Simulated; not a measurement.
# How far is this Ti₂O₃ from the hull?

Level of theory: DFT PBE, scalar-relativistic, plane waves, PAW. All cells share a 420 eV cutoff and Γ-centred k meshes spaced at most about 0.3 Å⁻¹ (about 0.25 or finer for metals, 2π included). No spin polarisation.

Formation energies are uncorrected and refer to the elements' standard structures at the same level (O₂ as a molecule).

All energies are static (0 K, no zero-point motion). In such compounds of Ti a zero gap at this level may well be an artefact, since no Hubbard U is applied.

The competitors are the elements and 17 reference phases of this chemical system (from databases or known types, among them Ti10O13, Ti2O, Ti2O3, Ti3O, Ti3O2, Ti3O4, Ti3O5, Ti4O3), relaxed at the same level; some compounds that the Crystallography Open Database lists (Ti9O17) aren't among them, so the margin is a lower bound.

The candidate was reached from: random cell.

```cif
data_structure
_symmetry_space_group_name_H-M 'P 1'
_symmetry_Int_Tables_number 1
_cell_length_a 5.4439
_cell_length_b 5.4439
_cell_length_c 2.8265
_cell_angle_alpha 90.000
_cell_angle_beta 90.000
_cell_angle_gamma 119.595
_cell_volume 72.84
loop_
_atom_site_label
_atom_site_type_symbol
_atom_site_fract_x
_atom_site_fract_y
_atom_site_fract_z
_atom_site_occupancy
Ti1 Ti 0.30761 0.69239 0.50000 1
Ti2 Ti 0.69239 0.30761 0.50000 1
O1 O 0.50000 0.00000 0.00000 1
O2 O 0.00000 0.50000 0.00000 1
O3 O 0.50000 0.50000 0.50000 1
```

Question: Where does it stand against these competitors?

Answer: Not the lowest form: another structure of the same formula lies lower. Its formation energy is -2.736 eV/atom. The lowest competing phase at this composition is this:

```json
{"phase": "Ti2O3", "space group": "R-3c (No. 167)", "source": "Materials Project", "share of atoms": "1.0000", "ΔE_f (eV/atom)": "-2.886"}
```

The candidate lies 150 meV/atom above this phase (151 meV/atom from unrounded values). Its margin to the true hull is at least that. The candidate matches no cell in the subsets of the Crystallography Open Database and the Materials Project at hand. It is metastable at best. Whether it is a true minimum wasn't tested by phonons.
